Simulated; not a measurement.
**SnS (rock salt), energy against volume**

SnS (rock salt), conventional cell a = b = c = 5.7438 Å, α = β = γ = 90.00°. The calculation uses the primitive cell of 2 atoms, to which meshes and values per cell refer.

E(V) scan at fixed shape, V₀ the volume above. Symmetry pins the atoms to their sites.

Level of theory: PBEsol (plane waves to 420 eV, PAW, scalar-relativistic). k mesh 14×14×14 (Γ-centred), Fermi-Dirac smearing 0.05 eV. Energies are smeared free energies. Stress and pressure are positive under compression. SnS was relaxed with its symmetry unable to fall. The relaxation of SnS began in P3_121 and ended in this group. This is one of several known forms of SnS; the measured ambient cells at hand have space group No. 62. ΔE is measured from the relaxed starting cell.

```
a (Å)   ΔE (eV/atom)  P (GPa)
------  ------------  -------
5.4195         0.152     15.0
5.4762         0.100     11.5
5.5318         0.061      8.5
5.5863         0.033      5.9
5.6398         0.014      3.7
5.6923         0.003      1.7
5.7438         0.000      0.0
5.7944         0.003     -1.5
5.8441         0.012     -2.8
5.8930         0.025     -4.0
5.9411         0.043     -5.0
5.9885         0.064     -5.9
6.0351         0.089     -6.7
```

Derived quantities:

```
Quantity                                                  Result
-------------------------------------------------  -------------
Pressure at the smallest volume                         15.0 GPa
Energy cost of the largest compression              152 meV/atom
Energy cost of the largest expansion                 89 meV/atom
Bulk modulus B₀ (third-order Birch-Murnaghan fit)       60.3 GPa
Pressure derivative B₀′ (fit)                                4.0
Equilibrium volume of the fit                      23.68 Å³/atom
Pressure for 5 % compression (fit)                       3.4 GPa
```

(Under strain, the slope of the energy per volume gives the stress and its curvature an elastic modulus.)
